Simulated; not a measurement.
**Two-dimensional AgPt2, first-principles data**

AgPt$_{2}$:
```yaml
crystal:
  lattice:
    - [4.58679, 0.00000, 0.00000]
    - [-2.29340, 3.97228, 0.00000]
    - [0.00000, 0.00000, 26.00000]
  atoms:
    - { symbol: Ag, position: [0.00000, 0.00000, 0.50000] }
    - { symbol: Pt, position: [0.33333, 0.66667, 0.50000] }
    - { symbol: Pt, position: [0.66667, 0.33333, 0.50000] }
```
The layer is periodic in x and y and isolated along z.

Method: PBE in a plane-wave PAW code. Lattice and atoms are relaxed at this level; other levels are named.

**Structure**

- In-plane lattice: a = 4.587 Å
- Distance between the outermost nuclei: 0.00 Å

**Electronic structure**

* **Electronic character**: metallic
* **Work function**: 6.25 eV
* **Gap with spin–orbit coupling**: none

Space group P6/mmm. The layer was typed in or built on a layer type; whether it exists free-standing was not checked. It is flat by the symmetry kept. Symmetry was held in the PBE relaxation; whether a distortion lowers the energy is not shown. The run is not spin-polarised. Spin–orbit coupling is left out wherever it is not named.

Potentials: the later of the program's two PAW sets.
